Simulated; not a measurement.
## TiCl2: which magnetic state is lowest?

Computed with DFT PBE+U, scalar-relativistic, plane waves, PAW.

```yaml
crystal:
  lattice:
    - [0.00000, 3.12977, 3.12977]
    - [3.12977, 0.00000, 3.12977]
    - [3.12977, 3.12977, 0.00000]
  atoms:
    - { symbol: Ti, position: [0.00000, 0.00000, 0.00000] }
    - { symbol: Cl, position: [0.25000, 0.25000, 0.25000] }
    - { symbol: Cl, position: [0.75000, 0.75000, 0.75000] }
```

| Item | Value |
| --- | --- |
| plane-wave cutoff | 420 eV |
| Γ-centred k-mesh | 8×8×8 |
| occupation rule | Gaussian smearing, 0.05 eV |
| U_eff on Löwdin-orthogonalised atomic d orbitals | Ti 6 eV |
| list of starting moments (μB, in atom order) | 1 0 0 |
| check for lower electronic states after the SCF | on |

All runs keep this geometry, which isn't relaxed for the lowest state (largest force there 0.000 eV/Å, pressure 7.1 GPa) and needn't be a stable compound; relaxing each order can shift differences of a few meV. A propagation vector, in units of the reciprocal vectors, doubles the cell, which takes an equally dense mesh. Site moments are spin moments in atom-centred spheres that scale with the neighbour distance. The states are those that the runs reached from these starts; a lower one can exist.

Task: Starts tried: ferromagnetic; antiferromagnetic, doubled cell, propagation vector (0, 0, 1/2). Which state comes out lowest, and what are the moments?

Result: The lowest state is ferromagnetic, reached from the start “ferromagnetic”, with site moments (μB) Ti +1.67. 

```json
{"start": "ferromagnetic", "ends": "ferromagnetic", "energy above lowest (meV/atom)": "0.00", "site moments (μB)": "Ti +1.67", "gap on mesh (eV)": "4.73", "P (GPa)": "7.1"}
{"start": "antiferromagnetic, doubled cell, propagation vector (0, 0, 1/2)", "ends": "antiferromagnetic", "energy above lowest (meV/atom)": "2.37", "site moments (μB)": "Ti +1.66, Ti -1.66", "gap on mesh (eV)": "5.04", "P (GPa)": "7.2"}
```

Cost: 2 runs of about 3 core-minutes in all, on Intel Xeon Processor @ 2.70GHz (shared hosts).